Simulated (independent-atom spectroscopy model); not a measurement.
Calculated for a thin film: kinematic factor at the mean atomic weight, Rutherford cross section in the laboratory frame with L'Ecuyer screening, area = atoms × cross section. Energy loss, isotope splitting and nuclear resonances are left out, resolution is ideal, and atoms about as light as the ion give no peak. Conditions: 2 MeV ⁴He ions, scattering angle 160°.

Task: Every element of the compound shows at least one peak. Which elements are present, and in what ratio?

| energy (keV) | relative intensity |
| --- | --- |
| 742 | 11.9 |
| 1514 | 31.1 |
| 1675 | 100.0 |
| 1701 | 40.7 |

In this model the signal per atom, relative to the largest, is 0.0324 for the peak at 742, 0.382 for the peak at 1514, 0.819 for the peak at 1675, 1.00 for the peak at 1701.

Result: Sr₃Fe₂MoO₉. Assignments: 742 O, 1514 Fe, 1675 Sr, 1701 Mo. Intensity over signal per atom gives O 11.9/0.0324 ≈ 370, Fe 31.1/0.382 ≈ 81, Sr 100.0/0.819 ≈ 120, Mo 40.7/1.00 ≈ 41, in the ratio 9 : 2 : 3 : 1.
